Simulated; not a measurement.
Input:

InHO2:
```yaml
crystal:
  lattice:
    - [4.52066, 0.00000, 0.00000]
    - [0.00000, 5.28231, 0.00000]
    - [0.00000, 0.00000, 3.28791]
  atoms:
    - { symbol: In, position: [0.50000, 0.50000, 0.50000] }
    - { symbol: In, position: [0.00000, 0.00000, 0.00000] }
    - { symbol: H, position: [0.50000, 0.00000, 0.50000] }
    - { symbol: H, position: [0.00000, 0.50000, 0.00000] }
    - { symbol: O, position: [0.27896, 0.86895, 0.50000] }
    - { symbol: O, position: [0.72104, 0.13105, 0.50000] }
    - { symbol: O, position: [0.77896, 0.63105, 0.00000] }
    - { symbol: O, position: [0.22104, 0.36895, 0.00000] }
```

This is the PBEsol-relaxed structure.

### Question
All from DFT-PBEsol with PAW potentials, unless another level is named. Estimate the HSE06 gap on the PBEsol cell.

### Answer
3.66 eV.

### Question
Next, the electron effective mass with spin–orbit coupling?

### Answer
0.22, 0.22, 0.24 mₑ (principal values).

### Question
And the formation energy from the elements (no fitted shifts)?

### Answer
-1.44 eV/atom.

### Question
Next, the valence-band maximum?

### Answer
at Γ.

### Question
Predict the weight of the valence-edge state by species (Voronoi cells).

### Answer
O 89 %, In 8 %, H 4 %.

Space group Pnnm. The first step of the workflow began from a Materials Project structure, measured or hypothetical; the Crystallography Open Database copy checked does not list it. COD files the formula under space group No. 31, so this cell is another polymorph or a model. Its standing as an ambient phase is unchecked. The PBEsol relaxation kept the symmetry of its start; whether a distortion lowers the energy is not shown. The references are the lowest solids computed at this level, not always the standard phases (solids in place of the gases). Scalar-relativistic: spin–orbit coupling is off unless named, which matters more the heavier the elements.

Potentials: the later of the program's two PAW sets.
